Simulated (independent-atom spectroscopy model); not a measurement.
Simulated ion backscattering from a thin film (Rutherford cross sections with L'Ecuyer screening, mean atomic weights, no energy loss or resonances); ideal resolution, and atoms about as light as the ion give no peak. Conditions: 2 MeV ⁴He ions, scattering angle 170°.

Q: Every element of the compound shows at least one peak. Which elements are present, and in what ratio?

```
energy (keV)  relative intensity
        1330                11.6
        1504                58.3
        1635               100.0
```

In this model the signal per atom, relative to the largest, is 0.308 for the peak at 1330, 0.583 for the peak at 1504, 1.00 for the peak at 1635.

A: K₃Fe₈Se₈. Assignments: 1330 K, 1504 Fe, 1635 Se. Intensity over signal per atom gives K 11.6/0.308 ≈ 38, Fe 58.3/0.583 ≈ 100, Se 100.0/1.00 ≈ 100, in the ratio 3 : 8 : 8.
